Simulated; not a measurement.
CoAuO$_{2}$ in space group P6_3/mmc (No. 194; Co on 2a, Au on 2c, O on 4f), r²SCAN (plane waves, PAW), all energies at zero smearing, with the estimated change up to a 700 eV cutoff added, with one set of potentials and settings (totals compare only within such a set). Cell of 8 atoms (2 Co, 2 Au, 4 O): -38861.501 eV.

```
element                             reference phase  E (eV/atom)
-------  ------------------------------------------  -----------
Co       Fm-3m, 1 atoms in the cell, spin-polarised   -5131.5584
Au                       Fm-3m, 1 atoms in the cell  -13163.5078
O         C2/m, 4 atoms in the cell, spin-polarised    -566.0281
```

Formation energy per atom, worked out: (-38861.501 − 2×(-5131.5584) − 2×(-13163.5078) − 4×(-566.0281))/8 = -0.907 eV/atom (-88 kJ per mol of atoms), at 0 K, without zero-point energy or fitted corrections.

The first step of the workflow began from a Materials Project structure, measured or hypothetical; the Crystallography Open Database copy checked does not list it. Whether it is the stable phase at ambient conditions was not checked. The cell was relaxed with r²SCAN under the symmetry of its start; its stability against distortions is not shown here. The run is not spin-polarised. No Hubbard U is applied. The references are the lowest solids computed at this level, not always the standard phases (solids in place of the gases). Spin–orbit coupling is left out wherever it is not named.

Potentials: the later of the program's two PAW sets.
